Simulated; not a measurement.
## How the vibrations of BaAu2 change with volume

The calculation used an electronic-structure code, DFT LDA, scalar-relativistic, plane waves, PAW. Settings: 420 eV plane-wave cutoff, Γ-centred 12×12×10 mesh, Fermi-Dirac smearing of 0.15 eV. No spin polarisation. Phonons by linear response, acoustic sum rule imposed.

Relaxed structure:
Space group P6/mmm (No. 191). a = 4.729 Å, b = 4.729 Å, c = 4.048 Å, α = 90.00°, β = 90.00°, γ = 120.00°
```csv
atom,site,symmetry,x,y,z
Ba,1a,6/mmm,0.0000,0.0000,0.0000
Au,2d,-6m2,0.3333,0.6667,0.5000
```

In a metal, frequencies depend on the k mesh and the smearing, soft modes most. Spin–orbit coupling is left out, which can shift energies with elements as heavy as these.

Cells at 0.98 and 1.02 times the equilibrium volume were relaxed in shape and atoms as far as symmetry leaves them free; γ = −d ln ν / d ln V, modes matched by rank.

(1) Give the optical frequencies at Γ (cm⁻¹) at the three volumes and the mode Grüneisen parameters.

(2) What pressures hold the two strained cells, and what bulk modulus follows?

## Answers

(1)
```json
{"0.98 V": "50", "V": "48", "1.02 V": "47", "γ": "1.58", "degeneracy": "1"}
{"0.98 V": "91", "V": "87", "1.02 V": "82", "γ": "2.45", "degeneracy": "2"}
{"0.98 V": "94", "V": "90", "1.02 V": "86", "γ": "2.23", "degeneracy": "1"}
{"0.98 V": "122", "V": "120", "1.02 V": "117", "γ": "0.97", "degeneracy": "2"}
```

(2) 1.03 GPa at 0.98 V and -0.95 GPa at 1.02 V, so B = −dP/d ln V ≈ 50 GPa.

Wall times, where recorded: LDA cell relaxation (3 atoms), 49 s; LDA fixed-volume relaxation (2 runs, 3 atoms), 49 to 51 s each; LDA phonon run (3 runs), 3.6 to 3.9 min each. They ran on one thread of Arm Neoverse V2. Launch command: `dft run input.yaml --threads 1 --pin off --max-ram 3072MiB --backend cpu --events-out ev --progress --plain --runs-dir out`. Each time covers all that its run computed. The hosts were shared with other jobs. The program was a development build.
